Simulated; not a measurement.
Consider the following.

Ag2S:
```
Ag2S
1.0
    2.32638    -3.46682     0.00000
    2.32638     3.46682     0.00000
    0.00000     0.00000     7.21124
Ag S
4 2
Direct
  0.00000   0.00000   0.00000
  0.60671   0.39329   0.25000
  0.39329   0.60671   0.75000
  0.00000   0.00000   0.50000
  0.77322   0.22678   0.75000
  0.22678   0.77322   0.25000
```

This is the PBEsol-relaxed structure. Tensor components refer to the Cartesian frame of this cell.

Task: All from the unnamed program at the PBEsol level (PAW), unless another level is named. Give the static dielectric constant ε0 (ions relaxed, cell fixed).

Result: 15.3 (xx), 13.3 (yy), 14.0 (zz).

Task: Predict the electronic dielectric constant ε∞ (DFPT).

Result: 12.0 (xx), 10.7 (yy), 9.06 (zz).

Space group Cmcm. The first step of the workflow began from a Materials Project structure, measured or hypothetical; the Crystallography Open Database copy checked does not list it. COD files the formula under space group No. 4, 14, so this cell is another polymorph or a model. Its standing as an ambient phase is unchecked. Symmetry was held in the PBEsol relaxation; of distortions, only those at the zone centre were tested. The run is not spin-polarised. Scalar-relativistic: spin–orbit coupling is off unless named, which matters more the heavier the elements.

Potentials: the later of the program's two PAW sets.
